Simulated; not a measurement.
# ZrGeTe, vacancy hop by nudged elastic band

The input file (plane waves):

```yaml
crystal:
  lattice:
    - [7.748954, 0.0, 0.0]
    - [0.0, 7.748954, 0.0]
    - [0.0, 0.0, 8.699869]
  atoms:
    - { symbol: Zr, position: [-0.00330447, 0.25285713, 0.24263789] }
    - { symbol: Zr, position: [0.24735457, -0.00392003, 0.75669122] }
    - { symbol: Te, position: [0.00297009, 0.25240446, 0.62368384] }
    - { symbol: Te, position: [0.2528565, -0.00068798, 0.37954732] }
    - { symbol: Ge, position: [0.00249815, 0.00177725, -0.00228023] }
    - { symbol: Ge, position: [0.25204383, 0.25334384, -0.00147467] }
    - { symbol: Zr, position: [-0.00218775, 0.74850955, 0.24241483] }
    - { symbol: Zr, position: [0.25202244, 0.49348459, 0.75466492] }
    - { symbol: Te, position: [-0.00215417, 0.75092268, 0.62711872] }
    - { symbol: Te, position: [0.24610083, 0.49786516, 0.38040626] }
    - { symbol: Ge, position: [-0.00010549, 0.49799164, -0.00282193] }
    - { symbol: Ge, position: [0.2520241, 0.75061638, -0.00200665] }
    - { symbol: Zr, position: [0.49679165, 0.24989369, 0.24593442] }
    - { symbol: Zr, position: [0.75118232, -0.00071101, 0.75279803] }
    - { symbol: Te, position: [0.5001492, 0.25162111, 0.6246419] }
    - { symbol: Te, position: [0.75150564, 0.00017536, 0.37747376] }
    - { symbol: Ge, position: [0.50051749, -0.00032795, 0.00295683] }
    - { symbol: Ge, position: [0.75095619, 0.24988149, -0.00027876] }
    - { symbol: Zr, position: [0.49871513, 0.74604806, 0.24088782] }
    - { symbol: Zr, position: [0.74759975, 0.50237485, 0.75775415] }
    - { symbol: Te, position: [0.49734211, 0.74816867, 0.62171097] }
    - { symbol: Te, position: [0.74917925, 0.49800678, 0.37514502] }
    - { symbol: Ge, position: [0.74390028, 0.74852117, -0.00641953] }
kpoints:
  mp_grid: { grid: [2, 2, 2] }
magnetization:
  spin_polarized: false
scf:
  occupations: { method: fermi_dirac, width: 0.05 }
hamiltonian:
  pseudopotentials: { kind: paw }
  xc: pbe
basis:
  ecutwfc: 420
neb:
  images: 3
  relax_end_points: true
  climbing: true
  f_tol: 0.05
  max_iterations: 40
  order_check: false
  final_atoms:
    - { symbol: Zr, position: [-0.00330447, 0.25285713, 0.24263789] }
    - { symbol: Zr, position: [0.24735457, -0.00392003, 0.75669122] }
    - { symbol: Te, position: [0.00297009, 0.25240446, 0.62368384] }
    - { symbol: Te, position: [0.2528565, -0.00068798, 0.37954732] }
    - { symbol: Ge, position: [0.00249815, 0.00177725, -0.00228023] }
    - { symbol: Ge, position: [0.25204383, 0.25334384, -0.00147467] }
    - { symbol: Zr, position: [-0.00218775, 0.74850955, 0.24241483] }
    - { symbol: Zr, position: [0.25202244, 0.49348459, 0.75466492] }
    - { symbol: Te, position: [-0.00215417, 0.75092268, 0.62711872] }
    - { symbol: Te, position: [0.24610083, 0.49786516, 0.38040626] }
    - { symbol: Ge, position: [-0.00010549, 0.49799164, -0.00282193] }
    - { symbol: Ge, position: [0.2520241, 0.75061638, -0.00200665] }
    - { symbol: Zr, position: [0.49679165, 0.24989369, 0.24593442] }
    - { symbol: Zr, position: [0.75118232, -0.00071101, 0.75279803] }
    - { symbol: Te, position: [0.5001492, 0.25162111, 0.6246419] }
    - { symbol: Te, position: [0.75150564, 0.00017536, 0.37747376] }
    - { symbol: Ge, position: [0.50051749, -0.00032795, 0.00295683] }
    - { symbol: Ge, position: [0.50145442, 0.49929139, -0.0021706] }
    - { symbol: Zr, position: [0.49871513, 0.74604806, 0.24088782] }
    - { symbol: Zr, position: [0.74759975, 0.50237485, 0.75775415] }
    - { symbol: Te, position: [0.49734211, 0.74816867, 0.62171097] }
    - { symbol: Te, position: [0.74917925, 0.49800678, 0.37514502] }
    - { symbol: Ge, position: [0.74390028, 0.74852117, -0.00641953] }
```

Run with:

```bash
dft run input.yaml --threads 4 --pin off --max-ram 8192MiB --backend cpu --events-out ev --progress --plain --runs-dir out
```

Origin of the cell: a database entry, scaled a little.

The cell is 2×2×1 cells of ZrGeTe with one Ge taken out; atom 18 (Ge) hops into the empty site, 2.73 Å away before the end points are relaxed. All atoms were shaken by about 0.02 Å first.

Output (shortened):

```
SCF iter   1: F=—  HF=-119391.923410 eV  Δρ=3.72e-3  dr2=1.00e-1  defer=41
SCF iter   2: F=—  HF=-119391.927077 eV  Δρ=2.25e-3  dr2=4.36e-2  defer=109
SCF iter   3: F=—  HF=-119391.931600 eV  Δρ=4.15e-4  dr2=2.87e-3  defer=109
[… 3 lines left out …]
SCF iter   7: F=—  HF=-119391.931361 eV  Δρ=1.79e-5  dr2=2.69e-6  defer=109
SCF iter   8: F=—  HF=-119391.931360 eV  Δρ=5.44e-6  dr2=3.78e-7  defer=109
SCF iter   9: F=-119391.931360 eV  HF=-119391.931360 eV  Δρ=2.44e-6  dr2=6.50e-8
NEB iter   1: max|band force component| = 1.289e0 eV/Å  barrier→ = 0.9774 eV  barrier← = 0.9774 eV  Δτ_max = 0.2000 Å  (57 SCF iters)
NEB iter   2: max|band force component| = 5.472e-1 eV/Å  barrier→ = 0.8947 eV  barrier← = 0.8947 eV  Δτ_max = 0.0848 Å  (30 SCF iters)
NEB iter   3: max|band force component| = 1.108e-1 eV/Å  barrier→ = 0.7687 eV  barrier← = 0.7687 eV  CI = image 2  Δτ_max = 0.0168 Å  (25 SCF iters)
NEB iter   4: max|band force component| = 3.984e-2 eV/Å  barrier→ = 0.7626 eV  barrier← = 0.7626 eV  CI = image 2  Δτ_max = 0.0000 Å  (21 SCF iters)
--- NEB band (5 images, 4 band iterations, 133 SCF iterations, 83 more in tests of the images' electronic states and relaxations of end points) ---
  forward barrier  = 0.762633 eV
  backward barrier = 0.762641 eV
  lagrangian_above_aufbau_ev (what the smearing adds, to first order; not taken off the barriers): saddle image -0.062395 eV, end points -0.069819 and -0.069777 eV
  climbing image's point = of an order that was not read
  energies are F+E_penalty+E_count in eV, relative to image 0
  image     s (Å)  Δ vs image 0  max|band force component| (eV/Å)
      0    0.0000      0.000000                                 —
      1    0.6662      0.388990                          2.942e-2
  *   2    1.3323      0.762633                          3.984e-2
      3    1.9985      0.389040                          2.926e-2
      4    2.6646     -0.000007                                 —
```

The converged band:

```json
{"image": "0", "path over all atoms (Å)": "0.00", "ΔF (eV)": "0.000", "Ge x": "5.77", "y": "1.97", "z (Å)": "0.00"}
{"image": "1", "path over all atoms (Å)": "0.67", "ΔF (eV)": "0.389", "Ge x": "5.31", "y": "2.43", "z (Å)": "0.00"}
{"image": "2", "path over all atoms (Å)": "1.33", "ΔF (eV)": "0.763", "Ge x": "4.84", "y": "2.90", "z (Å)": "0.00"}
{"image": "3", "path over all atoms (Å)": "2.00", "ΔF (eV)": "0.389", "Ge x": "4.36", "y": "3.38", "z (Å)": "0.00"}
{"image": "4", "path over all atoms (Å)": "2.66", "ΔF (eV)": "0.000", "Ge x": "3.91", "y": "3.84", "z (Å)": "0.00"}
```

Highest image (2), forces in eV/Å:

```xyz
23
Lattice="7.749 0.000 0.000 0.000 7.749 0.000 0.000 0.000 8.700" Properties=species:S:1:pos:R:3:forces:R:3 pbc="T T T" image=2
Zr    0.001    1.927    2.095    0.008    0.000    0.007
Zr    1.957    0.020    6.562    0.000    0.000    0.001
Te   -0.002    1.943    5.454   -0.005    0.015    0.003
Te    1.899   -0.038    3.299    0.003    0.003   -0.017
Ge   -0.001   -0.007   -0.004    0.006   -0.006    0.000
Ge    1.939    1.975    0.000   -0.025    0.021    0.004
Zr   -0.028    5.784    2.131    0.000    0.001    0.000
Zr    1.928    3.877    6.598   -0.008   -0.001   -0.007
Te    0.031    5.842    5.394   -0.003   -0.003    0.017
Te    1.931    3.861    3.238    0.005   -0.015   -0.003
Ge   -0.009    3.829   -0.008    0.025   -0.021   -0.004
Ge    1.930    5.811   -0.004   -0.006    0.006    0.000
Zr    3.794    1.857    2.185   -0.017   -0.017    0.040
Zr    5.814   -0.009    6.598    0.000   -0.008   -0.007
Te    3.901    1.964    5.479    0.000    0.000   -0.012
Te    5.798   -0.006    3.238   -0.015    0.005   -0.003
Ge    3.912    0.002    0.000    0.020   -0.025    0.004
Ge    4.839    2.902   -0.004    0.000    0.000    0.000
Zr    3.864    5.813    2.095    0.000    0.008    0.007
Zr    5.885    3.947    6.508    0.017    0.017   -0.040
Te    3.880    5.810    5.454    0.015   -0.005    0.003
Te    5.777    3.840    3.214    0.000    0.000    0.012
Ge    5.766    5.802   -0.008   -0.021    0.025   -0.004
```

Barrier of this path: 0.76 eV forwards, 0.76 eV backwards, after 4 band iterations.

Caveats: no moments, though an odd count or open d shells may carry them; no spin-orbit coupling, though heavy elements are present; the k mesh is coarse if the cell is a metal; a small cell with a neutral vacancy and no spin, whose shape can make like sites unlike; the cell is held at a rescaled volume, and strain moves barriers; the hop was drawn among near neighbours and need not be the easiest path; few images and a loose tolerance, and neither the top nor the ends were tested for their order.

Time: 8.1 min on 4 threads of Arm Neoverse V1, with other jobs on the host, peak memory 3.8 GiB, from the program's own first density.
